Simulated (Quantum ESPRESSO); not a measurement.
```
CELL_PARAMETERS angstrom
      3.68893     0.00000     0.00000
      0.00000     3.68893     0.00000
      0.00000     0.00000     6.22358
ATOMIC_POSITIONS crystal
  Tl 0.00000 0.50000 0.74417
  Tl 0.50000 0.00000 0.25583
  F  0.50000 0.00000 0.86423
  F  0.00000 0.50000 0.13577
```
The cell comes from the Materials Project (a computed structure). It is TlF in P4/nmm; whether this form has been observed was not checked. Stability against distortions was not tested. Forces on the atoms reach 0.12 eV/Å at this level.

A lattice sum over point charges, one formal value an element (Tl +1, F -1), with no Sternheimer factor, costs far less than a self-consistent run. Taken along the main axis of each site's self-consistent tensor, it gives:

```csv
site,"V along that axis, point charges (a.u.)"
"Tl (atoms 1, 2)",-0.003
"F (atoms 3, 4)",0.015
```

Task: How do the values of the PAW reconstruction of the field gradient on a scalar-relativistic PBE ground state (a modified build of Quantum ESPRESSO, JTH datasets) compare?

Result: 
| site | Vzz, PAW (a.u.) | PAW over point charges |
|---|---|---|
| Tl | -1.289 | 390 |
| F | 0.090 | 6.2 |
  Cores are frozen. Against all-electron runs on small test molecules, this scheme's |Vzz| missed by −6 to +4 % (−29 % in KF) on F. Tl had no test against all-electron runs. Spin–orbit coupling is left out, a limit on Tl.
